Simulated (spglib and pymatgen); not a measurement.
# SrTe: a form to analyse

A powder of SrTe is cubic.

Simulated powder pattern, Cu Kα, λ = 1.54184 Å (kinematic, ideal powder, no thermal factors, no anomalous dispersion; the 18 strongest lines at most, above 1 %, up to 2θ = 90°):

| 2θ (°) | I/Imax (%) |
|---|---|
| 22.95 | 5.3 |
| 26.56 | 100 |
| 37.92 | 78 |
| 44.79 | 2.5 |
| 46.89 | 28 |
| 54.70 | 13 |
| 60.09 | 1.1 |
| 61.82 | 36 |
| 68.49 | 27 |
| 81.05 | 8.4 |
| 87.13 | 18 |

Question: Assign Miller indices and find the cell.

Answer: With 1/d² = (h² + k² + l²)/a², the values of sin²θ stand in the ratios 3 : 4 : 8 : 11 : 12 : 16 : 19 : 20 : 24 : 32 : 36. Centring F, a = b = c = 6.7117 Å, α = β = γ = 90.00°. Lines: 22.95° (111), 26.56° (200), 37.92° (220), 44.79° (311), 46.89° (222), 54.70° (400), 60.09° (331), 61.82° (420), 68.49° (422), 81.05° (440), 87.13° (442)+(600). The structure behind the pattern has space group Fm-3m (No. 225); the lines alone need not fix it.

Structure: Materials Project mp-1958, relaxed with DFT. Analysis: spglib and pymatgen, 0.01 Å.
